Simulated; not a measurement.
Zn$_{2}$SnO$_{4}$:
```yaml
crystal:
  lattice:
    - [0.00000, 4.31826, 4.31826]
    - [4.31826, 0.00000, 4.31826]
    - [4.31826, 4.31826, 0.00000]
  atoms:
    - { symbol: Zn, position: [0.62500, 0.62500, 0.62500] }
    - { symbol: Zn, position: [0.12500, 0.62500, 0.62500] }
    - { symbol: Zn, position: [0.62500, 0.12500, 0.62500] }
    - { symbol: Zn, position: [0.62500, 0.62500, 0.12500] }
    - { symbol: Sn, position: [0.25000, 0.25000, 0.25000] }
    - { symbol: Sn, position: [0.00000, 0.00000, 0.00000] }
    - { symbol: O, position: [0.86753, 0.86753, 0.86753] }
    - { symbol: O, position: [0.39742, 0.86753, 0.86753] }
    - { symbol: O, position: [0.86753, 0.39742, 0.86753] }
    - { symbol: O, position: [0.86753, 0.86753, 0.39742] }
    - { symbol: O, position: [0.38247, 0.38247, 0.38247] }
    - { symbol: O, position: [0.85258, 0.38247, 0.38247] }
    - { symbol: O, position: [0.38247, 0.85258, 0.38247] }
    - { symbol: O, position: [0.38247, 0.38247, 0.85258] }
```

Relaxed with PBEsol. PBEsol in a plane-wave PAW code gives a gap of 0.44 eV.

Task: What gap does HSE06 give on the same cell (PAW)?

Result: 2.26 eV, 1.81 eV more. The hybrid was solved on a coarser mesh and at special points; its gap is the smallest among all of these.

Cost on shared cores: the PBEsol run (SCF on a 6×6×6 mesh, then bands and DOS) about 2.9 core-minutes (a rough figure), the HSE06 run (SCF on 4×4×4, then a few points) about 7 core-minutes (a rough figure); the tasks are unlike.

Space group Fd-3m (spinel). A made-up cell: these elements were put on the sites of a structure type; the Crystallography Open Database copy checked does not list it. Its standing as an ambient phase is unchecked. The cell was relaxed with PBEsol under the symmetry of its start; of distortions, only those at the zone centre were tested. Spin–orbit coupling is left out wherever it is not named.

Potentials: the earlier of the program's two PAW sets. The files were generated under PBE; for other functionals the program regenerates the frozen cores, and for LDA and PBEsol the local potential too.
